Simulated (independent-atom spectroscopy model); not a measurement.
Model calculation of the refractive index n = 1 − δ + i β from Henke atomic scattering factors, independent atoms; the tables cover 30 eV to 30 keV.

The intended calculation: La₂TiCrO₆, density 6.237 g/cm³, photon energy 8047.8 eV.

**Question.** The run returned δ = 1.737e-02 and β = 2.029e-03. What was wrong with the input?

**Answer.** The density was typed in kg/m³, 1000 times too large, and δ and β scale with it. The sound input gives δ = 1.737e-05 and β = 2.029e-06. The typed input was:

```yaml
formula: La2TiCrO6
density: 6237   # g/cm3
photon_energy: 8047.8   # eV
```
